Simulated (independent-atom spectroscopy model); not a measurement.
Model calculation of the angle-resolved photoelectron peak ratio of a uniform film on a substrate, with effective attenuation lengths from TPP-2M inelastic mean free paths (nominal band gaps) corrected for elastic scattering by the single-scattering albedo, Dirac-Hartree-Slater cross sections, magic-angle geometry in the dipole approximation. Angles are from the surface normal. Film TaN (13.87 g/cm³) on InP (4.81 g/cm³), photon energy 1486.7 eV, peaks Ta 4d5/2 (film) and In 3d5/2 (substrate).

Attenuation lengths: 1.39 nm for the film peak in the film, 1.20 nm for the substrate peak in the film and 1.98 nm in the substrate.

Question: The model is R = R∞·[1 − exp(−d/(L_f cos θ))]/exp(−d/(L_s cos θ)), with L_f and L_s the lengths of the film and substrate peaks in the film, and R∞ = 1.070 the ratio of the two bulk signals. How thick is the film?

```csv
emission angle (°),film/substrate ratio
0,0.478
10,0.487
20,0.516
30,0.573
40,0.672
45,0.748
50,0.852
55,1.00
```

Answer: d = 0.49 nm. At normal emission 1 − exp(−d/L_f) = 0.297 and exp(−d/L_s) = 0.664, which gives R ≈ 0.478.
